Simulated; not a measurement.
ZrIr:
```
ZrIr
1.0
    0.00000     2.68145     2.68145
    2.68145     0.00000     2.68145
    2.68145     2.68145     0.00000
Ir Zr
1 1
Direct
  0.00000   0.00000   0.00000
  0.50000   0.50000   0.50000
```

Relaxed with PBEsol. Special points in fractions of this cell's reciprocal vectors: Γ (0.000, 0.000, 0.000); X (0.500, 0.000, 0.500); U (0.625, 0.250, 0.625); K (0.375, 0.375, 0.750); L (0.500, 0.500, 0.500); W (0.500, 0.250, 0.750).

Task: List the band energies nearest the Fermi level at these points for the unnamed program at the PBEsol level (PAW).

Result: In eV from the Fermi level; about four levels below and three above (degenerate sets whole), none deeper than 8.9 eV; points with the same levels are listed once.

| k | below | above |
|---|---|---|
| Γ | -4.22 -4.22 -3.80 -3.80 -3.80 | 4.07 4.07 4.07 |
| X | -3.49 -2.89 -1.13 -1.13 | 0.00 3.29 3.29 |
| U | -3.14 -2.77 -2.45 -1.47 | 0.93 1.91 2.38 |
| L | -2.27 -2.27 -1.42 -1.42 -0.37 | 0.01 0.01 2.62 2.62 |
| W | -3.55 -3.32 -1.78 -1.12 | 0.57 1.85 1.85 |

Space group Fm-3m (rock salt). The start of the workflow was typed in or built on a structure type; neither database checked (COD, Materials Project) lists it. COD files the formula under space group No. 221. Its standing as an ambient phase is unchecked. Symmetry was held in the PBEsol relaxation; whether a distortion lowers the energy is not shown. The run is not spin-polarised. Scalar-relativistic: spin–orbit coupling is off unless named, which matters more the heavier the elements.

Potentials: the later of the program's two PAW sets.
